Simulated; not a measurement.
## Hg2Ru2O7, one structure, two calculations

Cell: a refined structure from the COD whose atoms were relaxed with PBE, the cell held.

Space group Fd-3m:1 (No. 227); a = 10.2011 Å.

```csv
site,Wyckoff,site symmetry,x,y,z
Hg,16d,.-3m,0.1250,0.1250,0.6250
Ru,16c,.-3m,0.6250,0.6250,0.1250
O9,48f,2.mm,0.9416,0.7500,0.2500
O21,8b,-43m,0.0000,0.0000,0.5000
```

One atom of each set is listed; the run and its k-mesh use a cell of 22 atoms with edges of 7.21, 7.21, 7.21 Å.

First run. All values are calculated (DFT, PBE, plane waves and PAW, scalar-relativistic, collinear spin, 420 eV cutoff, Γ-centred 6×6×6 k-points, Fermi–Dirac smearing 0.05 eV), not measured. Start moments as typed (μB): 2 on each Ru, none on the rest.

| site | V_zz (10²¹ V/m²) | η |
| --- | --- | --- |
| Hg | -18.66 | 0.00 |
| Ru | -7.94 | 0.00 |
| O9 | 4.45 | 0.27 |

Second run. The same atoms and settings, except that the functional is LDA.

Question: What does the second run give?

Answer: 

```tsv
site	V_zz	η	change of V_zz
Hg	-16.46	0.00	+2.20
Ru	-7.78	0.00	+0.16
O9	4.25	0.28	-0.20
```

The largest change of V_zz is on Hg, from -18.66 to -16.46. In per cent, |V_zz| changes by -12 on Hg, -2 on Ru, -5 on O (all sites that start above 2). Sites without a gradient aren't listed.

The run finds no gap above 0.1 eV (a metal, or nearly one), so the gradients can move by 10 % or more with the k-mesh. Spin–orbit coupling is left out, which by the program's warning shifts gradients at and beside heavy atoms such as Hg by some per cent, and by up to a factor of two. Semilocal functionals can leave a metal where correlation in the d or f shell opens a gap in the real compound, and that would change the values at and beside Ru. The start moments die out, and the run ends without spin.
For the first run: At this cell the PBE pressure is 5 GPa, so with PBE the cell would grow if it were relaxed. With these PAW files V_zz is typically within 2 to 3 % of all-electron values, but misses above 10 % occur on Ru.
For the second run: At this cell the LDA pressure is -8 GPa, so with LDA the cell would shrink if it were relaxed.

Run times: of two timed runs behind this (inputs of 22 atoms), the shorter took 1.7 min of wall time and the longer 2.8 min, on 2 threads of Arm Neoverse V2. Launch command: `dft run input.yaml --threads 2 --pin off --max-ram 5120MiB --backend cpu --events-out ev --progress --plain --runs-dir out`. The hosts were shared, so the times are rough. The program was a development build.
